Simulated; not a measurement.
MoPbO4 (started from an entry of an open crystallographic database) at its r2SCAN+rVV10 geometry, run in a PAW code at 3 levels of theory. Calculated for a static, non-magnetic cell.

The LDA input:
```yaml
crystal:
  lattice:
    - [-2.7132569028, 2.7132569028, 5.9839521003]
    - [2.7132569028, -2.7132569028, 5.9839521003]
    - [2.7132569028, 2.7132569028, -5.9839521003]
  atoms:
    - { symbol: Mo, position: [0.25, 0.75, 0.5] }
    - { symbol: Mo, position: [0.5, 0.5, 0.0] }
    - { symbol: Pb, position: [0.75, 0.25, 0.5] }
    - { symbol: Pb, position: [0.0, 0.0, 0.0] }
    - { symbol: O, position: [0.0268575264, 0.9014048699, 0.5922471293] }
    - { symbol: O, position: [0.6514048699, 0.5591577407, 0.3745473436] }
    - { symbol: O, position: [0.3091577407, 0.4346103971, 0.4077528707] }
    - { symbol: O, position: [0.1846103971, 0.2768575264, 0.6254526564] }
    - { symbol: O, position: [0.7231424736, 0.3485951301, 0.9077528707] }
    - { symbol: O, position: [0.0985951301, 0.6908422593, 0.1254526564] }
    - { symbol: O, position: [0.4408422593, 0.8153896029, 0.0922471293] }
    - { symbol: O, position: [0.5653896029, 0.9731424736, 0.8745473436] }
kpoints:
  mp_grid: { grid: [6, 6, 6] }
  band_path:
    path:
      - [0.0, 0.0, 0.0]
      - [0.0, 0.0, 0.5]
      - [0.25, 0.25, 0.25]
      - [0.0, 0.5, 0.0]
      - [0.5, 0.5, -0.5]
      - [0.3013979296, 0.6986020704, -0.3013979296]
      - [-0.3013979296, 0.3013979296, 0.3013979296]
      - [-0.1027958591, 0.1027958591, 0.5]
      - [0.5, 0.5, -0.1027958591]
      - [-0.03125, 0.03125, 0.380208]
      - [-0.2411183436, 0.2411183436, 0.2411183436]
    npoints: 1
hamiltonian:
  xc: lda
scf:
  occupations: { method: fixed }
  n_extra_bands: 7
output:
  forces: true
  stress: true
  eigenvalues: true
  write_density: true
  write_potential: true
  elf: true
  volumetric_format: npy
```

Main results, then, where recorded, the levels near the gap in eV from the Fermi energy (columns number the bands from 0), one row a point of the path (Γ, X, P, N, M, S, S₀, R, G, (-0.031, 0.031, 0.380), S₀–Γ (0.20)):
```
Crystal: 12 atoms, lattice volume = 176.210 Å³
Symmetry: 8 space group operations
Space group: I41/a (ITA 88)
```
```
Basis set: ecut = 420 eV, 3435 PW (Γ)
Bands: 59, of which v1, the nominal top of the filled ones, is band 52 counted from 1 (51 counted from 0)
k-points: 36 of 216
Free energy (F): -37333.853017 eV
Fermi energy:    7.261405 eV
--- Forces (eV/Å), atoms counted from 1 ---
  atom   1  Mo      0.00000      0.00000      0.00000
  atom   2  Mo      0.00000      0.00000      0.00000
  atom   3  Pb      0.00000      0.00000      0.00000
  atom   4  Pb      0.00000      0.00000      0.00000
  atom   5  O     -0.07997      0.04694      0.06712
  atom   6  O     -0.04694    -0.07997      0.06712
  atom   7  O       0.07997    -0.04694      0.06712
  atom   8  O       0.04694      0.07997      0.06712
  atom   9  O       0.07997    -0.04694    -0.06712
  atom  10  O       0.04694      0.07997    -0.06712
  atom  11  O     -0.07997      0.04694    -0.06712
  atom  12  O     -0.04694    -0.07997    -0.06712
--- Stress (GPa, compression-positive) ---
       -3.564222       0.000000       0.000000
        0.000000      -3.564222       0.000000
        0.000000       0.000000      -3.677682
  P = ⅓ Tr σ = -3.6020 GPa (-36.020 kbar)
```
```tsv
band_48	band_49	band_50	band_51	band_52	band_53	band_54
-0.935	-0.812	-0.812	-0.731	2.917	3.327	3.675
-1.216	-1.216	-0.136	-0.136	3.267	3.267	3.490
-1.215	-1.215	-0.128	-0.128	3.271	3.271	3.491
-1.129	-1.127	-0.744	-0.160	2.616	3.211	3.512
-1.085	-1.085	-0.882	-0.882	3.487	3.487	3.619
-1.024	-0.983	-0.840	-0.357	2.780	3.181	3.547
-1.024	-0.983	-0.840	-0.357	2.780	3.181	3.547
-1.296	-1.128	-0.268	-0.180	3.112	3.313	3.567
-1.296	-1.128	-0.268	-0.180	3.112	3.313	3.567
-1.325	-1.048	-0.537	0.038	2.974	3.326	3.359
-1.114	-1.018	-0.909	-0.104	2.610	3.221	3.481
```

The LDA gap is indirect, 2.57 eV (k = (-0.031, 0.031, 0.380) to S₀–Γ (0.20 of the way from S₀)), below the direct gap of 2.71 eV at S₀–Γ (0.20 of the way from S₀).

Question: In the first input these blocks are replaced (the band path and keys that only write files left aside):
```yaml
hamiltonian:
  xc: r2scan
```
What comes out?

Answer:
```
Basis set: ecut = 500 eV, 4429 PW (Γ)
Bands: 59, of which v1, the nominal top of the filled ones, is band 52 counted from 1 (51 counted from 0)
k-points: 36 of 216
Free energy (F): -38328.445821 eV
Fermi energy:    7.398052 eV
--- Forces (eV/Å), atoms counted from 1 ---
  atom   1  Mo      0.00000      0.00000      0.00000
  atom   2  Mo      0.00000      0.00000      0.00000
  atom   3  Pb      0.00000      0.00000      0.00000
  atom   4  Pb      0.00000      0.00000      0.00000
  atom   5  O     -0.03602      0.02215      0.02656
  atom   6  O     -0.02215    -0.03602      0.02656
  atom   7  O       0.03602    -0.02215      0.02656
  atom   8  O       0.02215      0.03602      0.02656
  atom   9  O       0.03602    -0.02215    -0.02656
  atom  10  O       0.02215      0.03602    -0.02656
  atom  11  O     -0.03602      0.02215    -0.02656
  atom  12  O     -0.02215    -0.03602    -0.02656
--- Stress (GPa, compression-positive) ---
        1.275543       0.000006       0.000000
       -0.000006       1.275543       0.000000
        0.000000       0.000000       1.260706
  P = ⅓ Tr σ = 1.2706 GPa (12.706 kbar)
```
```tsv
band_48	band_49	band_50	band_51	band_52	band_53	band_54
-0.980	-0.962	-0.962	-0.798	3.212	3.615	3.906
-1.373	-1.373	-0.144	-0.144	3.532	3.532	3.782
-1.371	-1.371	-0.136	-0.136	3.534	3.534	3.785
-1.275	-1.268	-0.848	-0.166	2.922	3.499	3.768
-1.216	-1.216	-1.032	-1.032	3.736	3.736	3.882
-1.175	-1.131	-0.944	-0.357	3.072	3.470	3.821
-1.175	-1.131	-0.944	-0.357	3.072	3.470	3.821
-1.441	-1.285	-0.292	-0.186	3.382	3.581	3.824
-1.441	-1.285	-0.292	-0.186	3.382	3.581	3.824
-1.464	-1.205	-0.570	0.040	3.268	3.601	3.643
-1.258	-1.168	-1.007	-0.113	2.918	3.506	3.763
```
With r2SCAN the valence top lies at k = (-0.031, 0.031, 0.380) and the conduction bottom at S₀–Γ (0.20 of the way from S₀), 2.88 eV higher; the smallest vertical gap, at S₀–Γ (0.20 of the way from S₀), is 3.03 eV. With the atoms held, the mean pressure is +1.27 GPa (compression positive).

Question: In the first input these blocks are replaced (the band path and keys that only write files left aside):
```yaml
kpoints:
  mp_grid: { grid: [4, 4, 4] }
hamiltonian:
  xc: pbe0
```
What comes out?

Answer:
```
Basis set: ecut = 420 eV, 3435 PW (Γ)
Bands: 59, of which v1, the nominal top of the filled ones, is band 52 counted from 1 (51 counted from 0)
k-points: 14 of 64
hybrid outer 1: dexx = +8.178e-2 eV, tail = 2.11e-4 eV
hybrid outer 2: dexx = +5.595e-6 eV, tail = 7.42e-8 eV, Δε = 2.46e-3 eV, ΔF = 2.14e-2 eV/Å
hybrid outer 3: dexx = +3.992e-9 eV, tail = 3.17e-9 eV, Δε = 1.30e-4 eV, ΔF = 5.91e-5 eV/Å
Free energy (F): -38268.450464 eV
Fermi energy:    6.580848 eV
--- Forces (eV/Å), atoms counted from 1 ---
  atom   1  Mo      0.00000      0.00000      0.00000
  atom   2  Mo      0.00000      0.00000      0.00000
  atom   3  Pb      0.00000      0.00000      0.00000
  atom   4  Pb      0.00000      0.00000      0.00000
  atom   5  O     -0.52239      0.31916      0.41599
  atom   6  O     -0.31916    -0.52239      0.41599
  atom   7  O       0.52239    -0.31916      0.41599
  atom   8  O       0.31916      0.52239      0.41599
  atom   9  O       0.52239    -0.31916    -0.41599
  atom  10  O       0.31916      0.52239    -0.41599
  atom  11  O     -0.52239      0.31916    -0.41599
  atom  12  O     -0.31916    -0.52239    -0.41599
--- Stress (GPa, compression-positive) ---
       -0.637192       0.000000       0.000000
        0.000000      -0.637192       0.000000
        0.000000       0.000000      -0.326786
  P = ⅓ Tr σ = -0.5337 GPa (-5.337 kbar)
```
```tsv
band_48	band_49	band_50	band_51	band_52	band_53	band_54
-1.244	-1.244	-1.074	-0.875	4.732	5.143	5.553
-1.673	-1.673	-0.158	-0.158	5.103	5.103	5.349
-1.670	-1.670	-0.151	-0.151	5.108	5.108	5.351
-1.561	-1.552	-0.990	-0.145	4.402	5.057	5.360
-1.445	-1.445	-1.318	-1.318	5.345	5.345	5.480
-1.462	-1.409	-1.085	-0.348	4.572	5.025	5.398
-1.462	-1.409	-1.085	-0.348	4.572	5.025	5.398
-1.716	-1.572	-0.330	-0.197	4.934	5.150	5.428
-1.716	-1.572	-0.330	-0.197	4.934	5.150	5.428
-1.757	-1.489	-0.640	0.067	4.787	5.177	5.198
-1.538	-1.452	-1.145	-0.088	4.396	5.067	5.325
```
The PBE0 gap is indirect, 4.33 eV (k = (-0.031, 0.031, 0.380) to S₀–Γ (0.20 of the way from S₀)), below the direct gap of 4.48 eV at S₀–Γ (0.20 of the way from S₀). The mean pressure at these positions is -0.5 GPa, compression counted positive. (The program warns that its thresholds are loose for a hybrid's stress.)

Small level splittings and stresses of the hybrids carry the error of their coarser meshes.

Totals of different functionals can't be compared.

Spin-orbit coupling is left out; in compounds of Pb, Bi, Tl or Hg it can lower a gap by up to about 1 eV, split its edges or invert the bands.

Timing: 6 timed runs behind this (inputs of 12 atoms) needed 5 s to 2.6 min of wall time each (median 16 s), on 4 threads of Intel Xeon 6975P-C (Granite Rapids). For example: LDA single point, 5 s; PBE band structure, 6.1 s; r2SCAN single point, 9.4 s; r2SCAN+rVV10 relaxation, 67 s; PBE0 single point, 2.6 min. Launch command: `dft run input.yaml --threads 4 --pin off --max-ram 7372MiB --backend cpu --events-out ev --progress --plain --runs-dir out`. The times give a sense of scale, and aren't a controlled comparison. The hosts were shared, and the program was a development build.
